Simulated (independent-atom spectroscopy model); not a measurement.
La₄MgMo₂O₁₂: photoelectron survey

Material: La₄MgMo₂O₁₂, density 5.963 g/cm³ (from a DFT-relaxed cell). Peak areas are calculated for a homogeneous solid (computed cross sections, dipole angular factors, TPP-2M paths, tabulated binding energies of the elements, no chemical shifts). The TPP-2M gap parameter is set to 0, which shortens the paths if the solid is an insulator. At this photon energy non-dipole terms are ignored and TPP-2M is extrapolated. Listed are full shells bound by more than 14 eV, with kinetic energy above 150 eV and area above 1 % of the strongest (a doublet is listed only if both partners pass the cuts on binding and kinetic energy, and then whole if its stronger partner passes 1 %); Auger lines and the 2s levels of N, O and F are left out, and shallow levels are bands in real solids.

Conditions: photon energy 5414.7 eV, 45° between source and analyser.

| binding energy (eV) | assignment | relative intensity |
| --- | --- | --- |
| 16.8 | La 5p3/2 | 3.8 |
| 19.3 | La 5p1/2 | 2.2 |
| 34.3 | La 5s | 2.6 |
| 35.5 | Mo 4p3/2 | 2.6 |
| 37.6 | Mo 4p1/2 | 1.5 |
| 63.2 | Mo 4s | 2.2 |
| 102.5 | La 4d5/2 | 12.8 |
| 105.3 | La 4d3/2 | 9.2 |
| 196.0 | La 4p3/2 | 24.4 |
| 205.8 | La 4p1/2 | 13.7 |
| 227.9 | Mo 3d5/2 | 4.6 |
| 231.1 | Mo 3d3/2 | 3.3 |
| 274.7 | La 4s | 13.2 |
| 394.0 | Mo 3p3/2 | 17.5 |
| 411.6 | Mo 3p1/2 | 9.7 |
| 506.3 | Mo 3s | 11.8 |
| 532.0 | O 1s | 22.8 |
| 836.0 | La 3d5/2 | 63.2 |
| 853.0 | La 3d3/2 | 45.1 |
| 1128.0 | La 3p3/2 | 100.0 |
| 1209.0 | La 3p1/2 | 55.1 |
| 1303.0 | Mg 1s | 8.4 |
| 1362.0 | La 3s | 45.3 |
| 2520.0 | Mo 2p3/2 | 79.9 |
| 2625.0 | Mo 2p1/2 | 43.2 |
| 2866.0 | Mo 2s | 36.6 |

**Question.** How do the shares of the listed intensity compare with the atomic fractions?

**Answer.** La: 61.5 % of the intensity, 21.1 % of the atoms; Mo: 33.6 % of the intensity, 10.5 % of the atoms; O: 3.6 % of the intensity, 63.2 % of the atoms; Mg: 1.3 % of the intensity, 5.3 % of the atoms. Subshell cross sections and mean free paths differ from peak to peak.
